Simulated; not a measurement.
**AcZn₃ in the AuCu3-type structure**

Method: PBEsol, scalar-relativistic; no spin polarisation; PAW, 600 eV, Γ-centred 8×8×8 mesh, 0.05 eV Gaussian smearing. The datasets are the program's generated set soft_2.

```
Ac Zn
1.0
     4.52250    0.00000    0.00000
     0.00000    4.52250    0.00000
     0.00000    0.00000    4.52250
Ac Zn
1 3
Cartesian
  0.0000 0.0000 0.0000
  0.0000 2.2613 2.2613
  2.2613 2.2613 0.0000
  2.2613 0.0000 2.2613
```

The structure was built from a prototype; whether the compound forms in it isn't claimed.

Which orbitals carry the states at the Fermi level, and how many states are there?

Within 0.1 eV of it: Ac 6d 79 %, Ac 5f 9 % (shares among the projected shells, which hold 78 % of the states there; no valence p shell of Ac is among them). The density of states at the Fermi level is about 3.9 states/eV per cell, averaged over 0.3 eV.

Density of states (tetrahedra, averaged over 0.5 eV; states/eV per cell of 4 atoms; energy in eV from the Fermi level; projections on Löwdin-orthogonalised atomic orbitals, summed over sites):

```tsv
E	total	Ac 6d	Ac 5f	Zn 4s	Ac 7s	Zn 3d
-5.60	0.66	0.06	0.01	0.35	0.15	0.04
-5.10	1.22	0.27	0.02	0.66	0.15	0.04
-4.60	1.20	0.40	0.04	0.61	0.05	0.04
-4.10	0.75	0.20	0.03	0.36	0.10	0.03
-3.60	1.21	0.32	0.05	0.55	0.20	0.04
-3.10	2.09	0.68	0.08	1.02	0.13	0.10
-2.60	1.91	0.55	0.11	1.07	0.02	0.06
-2.10	1.33	0.53	0.08	0.61	0.02	0.04
-1.60	0.99	0.46	0.06	0.30	0.08	0.03
-1.10	1.48	0.62	0.16	0.18	0.30	0.02
-0.60	1.65	1.01	0.12	0.13	0.15	0.02
-0.10	3.58	2.25	0.25	0.19	0.09	0.04
0.40	2.96	1.67	0.25	0.13	0.04	0.03
0.90	2.01	0.99	0.32	0.17	0.08	0.02
1.40	1.12	0.37	0.26	0.10	0.05	0.01
1.90	2.16	0.55	0.60	0.21	0.12	0.02
2.40	2.23	0.52	0.74	0.14	0.09	0.02
2.90	2.44	0.52	0.96	0.13	0.11	0.02
3.40	2.72	0.48	1.17	0.11	0.08	0.01
3.90	2.63	0.78	0.89	0.08	0.15	0.01
4.40	3.76	1.27	1.32	0.13	0.15	0.02
4.90	5.14	1.18	2.68	0.23	0.19	0.03
```

The calculation's cell holds 57 valence electrons, an odd number. Without magnetic order each band takes two, so one stays part-filled and the crystal must be a metal.

For elements this heavy, spin–orbit coupling would shift levels and gaps; it isn't included here.

Time and hardware: the PBEsol single point behind this (4 atoms in its input) took 18 s (wall time) on 4 threads (processor not recorded). The program was a development build.
